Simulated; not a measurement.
# LaScCl2O2: what a change of scf.mixing.preconditioner, scf.eigensolver.kind does

Computed with a plane-wave PAW code (scalar-relativistic, PAW set soft_2): PBE, no spin polarisation, 420 eV cutoff, k-mesh 6×6×4. These are the settings of the reference run.

Cell:

```yaml
crystal:
  lattice:
    - [3.88696, 0.00000, 0.00000]
    - [0.00000, 3.88696, 0.00000]
    - [0.00000, 0.00000, 7.16493]
  atoms:
    - { symbol: Cl, position: [0.00000, 0.00000, 0.63359] }
    - { symbol: Cl, position: [0.50000, 0.50000, 0.35167] }
    - { symbol: Sc, position: [0.50000, 0.50000, 0.86598] }
    - { symbol: La, position: [0.00000, 0.00000, 0.17789] }
    - { symbol: O, position: [0.50000, 0.00000, 0.98473] }
    - { symbol: O, position: [0.00000, 0.50000, 0.98473] }
```

The reference run of this cell is solved again as a single point with these keys changed:

| key | reference run | changed run |
| --- | --- | --- |
| scf.mixing.preconditioner | not typed | local_kerker |
| scf.eigensolver.kind | not typed | davidson |

Q: Does this change matter?

A: 

| quantity | reference run | changed run |
| --- | --- | --- |
| energy, changed less reference (meV an atom) | 0 | 0.0 |
| pressure (GPa) | 0.0 | 0.0 |
| largest force (eV/Å) | 0.01 | 0.01 |
| gap on the mesh (eV) | 3.35 | 3.35 |

It took 7 iterations from the trained starting density.

Caveats: a single point, atoms not relaxed again; semilocal functionals make gaps too small and can close them.

Run times: of two timed runs behind this (inputs of 6 atoms), the shorter took 2.2 s of wall time and the longer 6.7 s, on 8 threads of Arm Neoverse V2. Among them: PBE cell relaxation, 6.7 s. Launch command: `dft run input.yaml --threads 8 --pin off --max-ram 14336MiB --backend cpu --events-out ev --progress --plain --runs-dir out`. The hosts were shared, so the times are rough. The program was a development build.
